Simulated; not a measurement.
Input:

YCo$_{5}$:
```xyz
6
Lattice="4.8377 0.0000 0.0000 -2.4189 4.1896 0.0000 0.0000 0.0000 3.8954" Properties=species:S:1:pos:R:3 pbc="T T T"
Y      0.0000     0.0000     0.0000
Co     0.0000     2.7931     0.0000
Co     2.4189     1.3965     0.0000
Co     2.4189     0.0000     1.9477
Co     1.2094     2.0948     1.9477
Co    -1.2094     2.0948     1.9477
```
The run is spin-polarised.

This is the PBEsol-relaxed structure.

Question: All from PBEsol in a plane-wave PAW code, unless another level is named. Predict the magnetic order.

Answer: ferrimagnetic (Co moments all parallel, with a small opposite moment induced on Y).

Space group P6/mmm. The workflow started from a Materials Project entry (that database holds measured and hypothetical structures alike); the Crystallography Open Database files this formula in space group No. 191, but the cells were not matched. Whether it is the stable phase at ambient conditions was not checked. The PBEsol relaxation kept the symmetry of its start, as lowered by the spin order; whether a distortion lowers the energy is not shown. Magnetic state: ferrimagnetic, chosen from 4 collinear starts compared on coarse meshes (ties went to the first, and starts can fall back to one state), not a proven ground state.

Potentials: the later of the program's two PAW sets.
